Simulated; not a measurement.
Li3Sb in space group P6_3/mmc (No. 194; Li on 4f, Li on 2b, Sb on 2c), plane-wave PAW r²SCAN. The conduction-band minimum lies at K, with 2 equivalent valleys. Second derivatives d²E/dk² of the lowest band at one valley (eV·Å²), along Cartesian directions:

```csv
direction,d²E/dk²
[100],22.94
[010],22.94
[001],32.31
[110],22.94
[101],27.62
[011],27.62
```

Q: Find the principal effective masses, the density-of-states mass and the conductivity mass.

A: Off-diagonal terms follow from H_xy = H[110] − (H_xx + H_yy)/2, and m*/mₑ = 7.620 eV·Å² over each eigenvalue: 0.24, 0.33, 0.33. One valley's DOS mass (m₁m₂m₃)^(1/3) = 0.30, conductivity mass 3/(Σ 1/mᵢ) = 0.29 mₑ.

Q: What effective density of states Nc follows at 300 K for parabolic valleys?

A: Nc = 2.509e19 × 2 × (0.30)^(3/2) ≈ 8.2e18 cm⁻³.

The workflow started from a Materials Project entry (that database holds measured and hypothetical structures alike); the Crystallography Open Database files this formula in space group No. 194, but the cells were not matched. Its standing as an ambient phase is unchecked. The r²SCAN relaxation kept the symmetry of its start; whether a distortion lowers the energy is not shown. Scalar-relativistic: spin–orbit coupling is off unless named, which matters more the heavier the elements.

Potentials: the later of the program's two PAW sets.

Edges and masses are those of Kohn–Sham bands, whose gap is no quasiparticle gap.
